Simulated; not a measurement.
NbSiB:
```
CELL_PARAMETERS angstrom
      1.64532    -6.72663     0.00000
      1.64532     6.72663     0.00000
      0.00000     0.00000     3.17859
ATOMIC_POSITIONS crystal
  Si 0.70241 0.29759 0.25000
  Si 0.29759 0.70241 0.75000
  B  0.46714 0.53286 0.75000
  B  0.53286 0.46714 0.25000
  Nb 0.09787 0.90213 0.75000
  Nb 0.90213 0.09787 0.25000
```

Relaxed with r²SCAN.

Problem. Tabulate the valence density and the electron localisation function along the shortest Si–Si contact (2.62 Å), r²SCAN (plane waves, PAW).

Solution. 

```
distance from Si (Å)  density (e/Å³)   ELF
--------------------  --------------  ----
0.26                            0.16  0.39
0.39                            0.21  0.33
0.52                            0.28  0.38
0.66                            0.35  0.50
0.79                            0.39  0.62
0.92                            0.39  0.68
1.05                            0.37  0.69
1.18                            0.35  0.67
1.31                            0.34  0.66
1.44                            0.35  0.67
1.57                            0.37  0.69
1.70                            0.39  0.68
1.84                            0.39  0.62
1.97                            0.35  0.50
2.10                            0.28  0.38
2.23                            0.21  0.33
2.36                            0.16  0.39
```

The density is the valence pseudo-density with augmentation charge, so density and ELF within about 1 Å of a nucleus are not all-electron values.

Space group Cmcm. The start of the workflow was typed in or built on a structure type; neither database checked (COD, Materials Project) lists it. Its standing as an ambient phase is unchecked. The r²SCAN relaxation kept the symmetry of its start; its stability against distortions is not shown here. The run is not spin-polarised.

Potentials: the earlier of the program's two PAW sets. The files were generated under PBE; for other functionals the program regenerates the frozen cores, and for LDA and PBEsol the local potential too.
